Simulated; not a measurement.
Sb:
```xyz
2
Lattice="2.1875 1.2630 3.8457 -2.1875 1.2630 3.8457 0.0000 -2.5259 3.8457" Properties=species:S:1:pos:R:3 pbc="T T T"
Sb     0.0000     0.0000     2.6844
Sb     0.0000     0.0000     8.8527
```

Relaxed with PBE. Special points in fractions of this cell's reciprocal vectors: Γ (0.000, 0.000, 0.000); T (0.500, 0.500, 0.500); H2 (0.761, 0.239, 0.500); H0 (0.500, -0.239, 0.239); L (0.500, 0.000, 0.000); S0 (0.369, -0.369, 0.000); S2 (0.631, 0.000, 0.369); F (0.500, 0.000, 0.500).

Task: List the band energies nearest the Fermi level at these points for plane-wave PAW PBE.

Result: In eV from the Fermi level; about four levels below and three above (degenerate sets whole), none deeper than 8.9 eV; points with the same levels are listed once.

```tsv
k	below	above
Γ	-5.13 -2.00 -1.73 -1.73	1.93 2.54 2.54
T	-8.76 -1.29 -1.29 -0.58	0.21 0.21 1.02
H2	-4.72 -4.57 -0.82	0.67 4.50 4.56
L	-1.92 -1.83 -0.33 -0.26	0.18 0.58 7.42
S0	-5.00 -3.01 -2.83	2.65 2.92 4.21
F	-8.00 -5.15 -3.55 -3.47	1.62 4.61 5.28
```

Space group R-3m (A7 (α-As type)). Symmetry was held in the PBE relaxation. The Fermi level of a semimetal is unsure by some 0.05 eV on such meshes. Scalar-relativistic: spin–orbit coupling is off unless named, which matters more the heavier the elements.

Potentials: the later of the program's two PAW sets.
